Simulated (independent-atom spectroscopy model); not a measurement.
X-ray reflectivity of Nb₂O₅ / SiC

Calculated: specular X-ray reflectivity by Parratt recursion with Névot-Croce roughness and Henke factors; no beam divergence or background; θ is the grazing angle of incidence, not 2θ. Photon energy 6930.3 eV; layers from the top.

```tsv
layer	density (g/cm³)	thickness (nm)	roughness of its top (nm)
Nb₂O₅	4.45	7.18	0.14
SiC	3.21	substrate	0.42
```

```csv
θ (°),log₁₀ R
0.1,-0.01
0.15,-0.02
0.2,-0.03
0.25,-0.05
0.3,-0.13
0.35,-0.65
0.4,-0.94
0.45,-1.19
0.5,-1.43
0.55,-1.68
0.6,-1.92
0.65,-2.18
0.7,-2.43
0.75,-2.64
0.8,-2.80
0.85,-2.89
0.9,-2.93
0.95,-2.95
1,-2.97
1.05,-3.01
1.1,-3.07
1.15,-3.14
1.2,-3.24
1.25,-3.36
1.3,-3.49
1.35,-3.63
1.4,-3.76
1.45,-3.87
1.5,-3.93
1.55,-3.96
1.6,-3.96
1.65,-3.95
1.7,-3.95
1.75,-3.97
1.8,-4.00
1.85,-4.05
1.9,-4.12
1.95,-4.20
2,-4.30
2.05,-4.39
```

The reflectivity stays below one half from 0.35° on. Away from its ends the grid shows no minima deeper than 0.02 in log₁₀ R, and log₁₀ R is -4.4 at 2.05°.
